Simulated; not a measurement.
Relaxed Al3Pt2 (space group P-3m1):

```xyz
5
Lattice="4.1728 0.0000 0.0000 -2.0864 3.6138 0.0000 0.0000 0.0000 5.1505" Properties=species:S:1:pos:R:3 pbc="T T T"
Al     0.0000     0.0000     0.0000
Al     0.0000     2.4092     3.3308
Al     2.0864     1.2046     1.8196
Pt     0.0000     2.4092     0.8502
Pt     2.0864     1.2046     4.3003
```

A phonon eigenvector at Γ is frozen into this cell: atom i moves by Q times the vector below, so Q is the largest atomic displacement, in Å. The cell is held. It is one choice among 2 degenerate patterns.

```json
[
 {"atom": "Al2", "x": "0.000", "y": "1.000", "z": "0.000"},
 {"atom": "Al3", "x": "0.000", "y": "-1.000", "z": "0.000"},
 {"atom": "Pt4", "x": "0.000", "y": "0.065", "z": "0.000"},
 {"atom": "Pt5", "x": "0.000", "y": "-0.065", "z": "0.000"}
]
```

Atoms not listed stay in place.

Level of theory: LDA (plane waves to 420 eV, PAW, scalar-relativistic). k mesh 13×13×9 (Γ-centred), Fermi-Dirac smearing 0.05 eV. The energy includes the smearing's −TS. With partly filled bands, energies and forces of such displacements shift with the k mesh and the smearing. Al3Pt2 is run without spin polarisation. Al3Pt2 was relaxed with its symmetry unable to fall. Spin-orbit coupling is left out, though Pt is heavy. This structure of Al3Pt2 comes from the Materials Project and wasn't matched to a measured cell, so whether it has been observed is unchecked. ΔE is measured from the undisplaced structure.

| Q (Å) | ΔE (eV/cell) |
|---|---|
| -0.100 | 0.068 |
| -0.067 | 0.031 |
| -0.033 | 0.008 |
| 0.000 | 0.000 |
| 0.033 | 0.009 |
| 0.067 | 0.036 |
| 0.100 | 0.086 |

Q: Which DFPT wavenumber at Γ belongs to this mode?
A) 179 cm⁻¹
B) 112 cm⁻¹
C) 327 cm⁻¹
D) 272 cm⁻¹

A: D, 272 cm⁻¹. The curvature of the scan gives 272 cm⁻¹

(A displaced cell: forces are minus the slopes of the energy, force constants its curvatures, and phonons follow from these.)
